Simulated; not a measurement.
SiO2:
```cif
data_O8Si4
_chemical_formula_sum 'Si4 O8'
_space_group_name_H-M_alt 'Pbcn'
_space_group_IT_number 60
_space_group_name_Hall '-P 2n 2ab'
_cell_length_a 4.07117
_cell_length_b 5.02952
_cell_length_c 4.48259
_cell_angle_alpha 90.000
_cell_angle_beta 90.000
_cell_angle_gamma 90.000
loop_
_atom_site_label
_atom_site_type_symbol
_atom_site_symmetry_multiplicity
_atom_site_Wyckoff_symbol
_atom_site_fract_x
_atom_site_fract_y
_atom_site_fract_z
_atom_site_occupancy
Si1 Si 4 c 0.00000 0.15185 0.25000 1
O1 O 8 d 0.26884 0.38205 0.08039 1
```

Relaxed at zero pressure with r²SCAN (plane waves, PAW).

The volume is raised by 9 % and shape and atoms relax at that volume. What pressure results, and how do the axes share the change?

-23.4 GPa; a 3.3 %, b 3.0 %, c 2.4 %; the energy rises by 54 meV/atom.

The gap sampled on the k-mesh is 6.77 eV before. And after?

5.29 eV.

Give the new structure.


Space group Pbcn (No. 60); a = 4.2065 Å, b = 5.1810 Å, c = 4.5906 Å, α = β = γ = 90.00°

| atom | site | symmetry | x | y | z |
|---|---|---|---|---|---|
| Si | 4c | .2. | 0.0000 | 0.1504 | 0.2500 |
| O | 8d | 1 | 0.2732 | 0.3805 | 0.0788 |

The phase is kept; no other phase was compared at this pressure.

The first step of the workflow began from a Materials Project structure. This is seifertite, the high-pressure form of silica with the α-PbO₂ structure. It is not the phase stable at ambient conditions, which is α-quartz (space group No. 152 or 154, by handedness). Symmetry was held in the r²SCAN relaxation; of distortions, only those at the zone centre were tested, and only at zero pressure, not in the stretched cell.

Potentials: the earlier of the program's two PAW sets. The files were generated under PBE; for other functionals the program regenerates the frozen cores, and for LDA and PBEsol the local potential too.
